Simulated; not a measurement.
NaCl:
```
CELL_PARAMETERS angstrom
      0.00000     2.73214     2.73214
      2.73214     0.00000     2.73214
      2.73214     2.73214     0.00000
ATOMIC_POSITIONS crystal
  Na 0.00000 0.00000 0.00000
  Cl 0.50000 0.50000 0.50000
```

Tensor components refer to the Cartesian frame of this cell.

Problem. Give the high-frequency dielectric tensor and the Born effective charge tensors of the independent atoms from DFPT, LDA in a plane-wave PAW code.

Solution. 
ε∞:
```
2.67  0.00  0.00
0.00  2.67  0.00
0.00  0.00  2.67
```
Z* of atom 1 (Na), rows: field, columns: displacement, in e:
```
1.07  0.00  0.00
0.00  1.07  0.00
0.00  0.00  1.07
```
Z* of atom 2 (Cl), rows: field, columns: displacement, in e:
```
-1.07   0.00   0.00
 0.00  -1.07   0.00
 0.00   0.00  -1.07
```

Space group Fm-3m (rock salt). Symmetry was held in the LDA relaxation.

Potentials: the earlier of the program's two PAW sets. The files were generated under PBE; for other functionals the program regenerates the frozen cores, and for LDA and PBEsol the local potential too.
